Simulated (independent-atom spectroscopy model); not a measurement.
X-ray reflectivity of Au / GaP / Si

Calculated: specular X-ray reflectivity by Parratt recursion with Névot-Croce roughness and Henke factors; no beam divergence or background; θ is the grazing angle of incidence, not 2θ. Photon energy 8047.8 eV; layers from the top.

```csv
layer,density (g/cm³),thickness (nm),roughness of its top (nm)
Au,16.67,5.86,0.69
GaP,3.76,4.16,0.99
Si,2.33,substrate,0.83
```

(θ (°), log₁₀ R): (0.100, -0.02), (0.150, -0.03), (0.200, -0.04), (0.250, -0.07), (0.300, -0.10), (0.350, -0.14), (0.400, -0.20), (0.450, -0.29), (0.500, -0.41), (0.550, -0.56), (0.600, -0.76), (0.650, -0.99), (0.700, -1.26), (0.750, -1.57), (0.800, -1.95), (0.850, -2.39), (0.900, -2.84), (0.950, -2.98), (1.000, -2.84), (1.050, -2.73), (1.100, -2.71), (1.150, -2.75), (1.200, -2.84), (1.250, -2.98), (1.300, -3.16), (1.350, -3.37), (1.400, -3.60), (1.450, -3.82), (1.500, -4.02), (1.550, -4.17), (1.600, -4.29), (1.650, -4.39), (1.700, -4.47), (1.750, -4.55), (1.800, -4.63), (1.850, -4.71), (1.900, -4.80), (1.950, -4.91), (2.000, -5.04), (2.050, -5.19)

The reflectivity stays below one half from 0.5° on. Away from its ends the grid shows 1 minimum deeper than 0.02 in log₁₀ R, and log₁₀ R is -5.2 at 2.05°.
